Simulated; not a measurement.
A starting guess for SiB2Os2:

```yaml
crystal:
  lattice:
    - [1.47580, -5.57940, 0.00000]
    - [1.47580, 5.57940, 0.00000]
    - [0.00000, 0.00000, 2.92330]
  atoms:
    - { symbol: Si, position: [0.00000, 0.00000, 0.00000] }
    - { symbol: Os, position: [0.35307, 0.64693, 0.50000] }
    - { symbol: Os, position: [0.64693, 0.35307, 0.50000] }
    - { symbol: B, position: [0.20579, 0.79421, 0.00000] }
    - { symbol: B, position: [0.79421, 0.20579, 0.00000] }
```

Problem. What pressure and largest force component does DFT-PBEsol with PAW potentials find here?

Solution. 39.1 GPa and 3.74 eV/Å.

Problem. Cell and atoms are relaxed under the start's symmetry. What changes?

Solution. The volume grows by 8.5 % and the energy changes by -325 meV/atom; space group Cmmm. Structure at the end of this first relaxation, on a coarse k-mesh:
```yaml
crystal:
  lattice:
    - [1.44025, -6.51475, 0.00000]
    - [1.44025, 6.51475, 0.00000]
    - [0.00000, 0.00000, 2.78377]
  atoms:
    - { symbol: Si, position: [0.00000, 0.00000, 0.00000] }
    - { symbol: Os, position: [0.36705, 0.63295, 0.50000] }
    - { symbol: Os, position: [0.63295, 0.36705, 0.50000] }
    - { symbol: B, position: [0.21175, 0.78825, 0.00000] }
    - { symbol: B, position: [0.78825, 0.21175, 0.00000] }
```

The start of the workflow was typed in or built on a structure type; neither database checked (COD, Materials Project) lists it. Whether it is the stable phase at ambient conditions was not checked. The PBEsol relaxation kept the symmetry of its start; its stability against distortions is not shown here. No spin polarisation was allowed. Scalar-relativistic: spin–orbit coupling is off unless named, which matters more the heavier the elements.

Potentials: the later of the program's two PAW sets.
